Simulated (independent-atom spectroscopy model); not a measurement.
## Microprobe k-ratios of SrTl

Material: SrTl, density 7.398 g/cm³ (from a cell in the Crystallography Open Database). k-ratios are calculated against notional pure-element standards by Monte Carlo with 8000 tracks; absorption is included, secondary fluorescence is not, and H to Be give no line.

Beam 15 keV at normal incidence, take-off angle 40°.

```tsv
line	mass share (%)	k-ratio	k / mass fraction	escaping fraction	mean depth (nm)
Sr Lα	30.0	0.294	0.98	0.70	250
Tl Mα	70.0	0.569	0.81	0.67	240
```

Run: 0.61 s of CPU time on 1 thread of Intel(R) Xeon(R) Processor @ 2.60GHz (shared host), peak memory 0.87 GiB. The time includes the standards where they had not yet been cached.
